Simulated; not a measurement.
NaBr (rock salt, Fm-3m) at seven volumes, DFT-HSE06 with PAW potentials, scaled uniformly. One row is withheld.

```
V (Å³/atom)  P (GPa)  gap on the k-mesh (eV)
-----------  -------  ----------------------
24.447          2.42                    5.66
25.253          1.48                    5.55
26.059          0.69                    5.44
26.865          0.02                    5.34
27.671         -0.55                    5.25
28.477         -1.02                    5.17
29.283             ?                       ?
```

Q: Fit the shown pressures and predict the withheld one.

A: P = (3/2)B₀(x^(7/2) − x^(5/2))[1 + (3/4)(B′ − 4)(x − 1)] with x = (V₀/V)^(2/3). Least squares on the six rows gives V₀ = 26.890 Å³/atom, B₀ = 20.4 GPa, B′ = 4.63. At V = 29.283, x = 0.9447 and P = -1.43 GPa. The run itself gave -1.43 GPa.

Q: Do the same for the gap.

A: A parabola in y = ln(V/V₀) gives E_g = 5.34 + (-3.1)y + (3)y² eV; at y = 0.0853 the fit, before its coefficients are rounded, gives 5.09 eV. The run gave 5.09 eV.

The cell was relaxed with HSE06 under the symmetry of its start. Scalar-relativistic: spin–orbit coupling is off unless named, which matters more the heavier the elements.

Potentials: the later of the program's two PAW sets.
